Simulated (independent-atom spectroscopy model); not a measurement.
## Simulated characterisation of KYbSiS₄

Density 3.627 g/cm³ (from a cell in the Crystallography Open Database); formula mass 369 g/mol; mass fractions K 10.6 %, Yb 47.0 %, Si 7.6 %, S 34.8 %.

**Photoelectron survey.** Simulated without chemical shifts from Dirac-Slater cross sections, dipole angular factors and TPP-2M paths; analyser transmission is flat. The TPP-2M gap parameter is set to 0, which shortens the paths if the solid is an insulator. Listed are full shells bound by more than 14 eV, with kinetic energy above 150 eV and area above 1 % of the strongest (a doublet is listed only if both partners pass the cuts on binding and kinetic energy, and then whole if its stronger partner passes 1 %); Auger lines and the 2s levels of N, O and F are left out, and shallow levels are bands in real solids.

Conditions: photon energy 1486.7 eV, 45° between source and analyser.

Peaks as binding energy (eV) (assignment, relative intensity): 18.3 (K 3p, 4.9), 24.1 (Yb 5p3/2, 7.6), 30.3 (Yb 5p1/2, 3.6), 34.8 (K 3s, 3.4), 52.0 (Yb 5s, 3.7), 99.2 (Si 2p3/2, 7.3), 99.8 (Si 2p1/2, 3.7), 149.7 (Si 2s, 10.8), 162.5 (S 2p3/2, 56.2), 163.6 (S 2p1/2, 28.7), 182.4 (Yb 4d5/2, 100.0), 191.2 (Yb 4d3/2, 69.4), 230.9 (S 2s, 62.1), 294.6 (K 2p3/2, 30.0), 297.3 (K 2p1/2, 15.4), 339.7 (Yb 4p3/2, 50.1), 378.6 (K 2s, 22.7), 388.7 (Yb 4p1/2, 20.9), 480.5 (Yb 4s, 15.9).

**Photon attenuation.** Calculated by the mixture rule from the Elam, Ravel and Sieber tables (narrow beam).

```
hν (keV)  μ/ρ (cm²/g)  half-value layer (mm)  photo (%)  coherent (%)  incoherent (%)
   8.048        119.4                 0.0160       97.6           2.4             0.1
      11        145.2                 0.0132       98.5           1.5             0.1
      15        64.85                 0.0295       97.6           2.3             0.1
      20        30.26                 0.0631       96.2           3.4             0.4
      50        2.695                  0.709       85.0          10.3             4.7
      80        3.386                  0.564       92.4           3.8             3.7
   122.1        1.182                   1.62       84.6           5.2            10.1
     200       0.3912                   4.88       66.1           6.5            27.4
```

**Electron mean free paths.** Calculated: TPP-2M for λ, Dirac partial waves of free atoms for elastic scattering, and the effective attenuation length L = λ(1 − 0.738 ω), ω being the single-scattering albedo. The TPP-2M gap parameter is set to 0, which shortens the paths if the solid is an insulator. Both formulas are extrapolated above 2 keV.

TPP-2M valence count per formula unit: 37; free-electron plasmon energy 17.4 eV.

| energy (eV) | inelastic λ (nm) | elastic (nm) | transport (nm) | albedo | attenuation length (nm) |
| --- | --- | --- | --- | --- | --- |
| 100 | 0.519 | 0.380 | 1.02 | 0.338 | 0.389 |
| 300 | 0.931 | 0.708 | 2.80 | 0.249 | 0.759 |
| 516 | 1.35 | 0.962 | 4.84 | 0.218 | 1.13 |
| 700 | 1.69 | 1.15 | 6.73 | 0.201 | 1.44 |
| 1000 | 2.21 | 1.43 | 10.2 | 0.178 | 1.92 |
| 1400 | 2.88 | 1.77 | 15.6 | 0.155 | 2.55 |
| 3000 | 5.32 | 2.95 | 44.0 | 0.108 | 4.90 |
| 4680 | 7.69 | 4.06 | 84.2 | 0.084 | 7.22 |
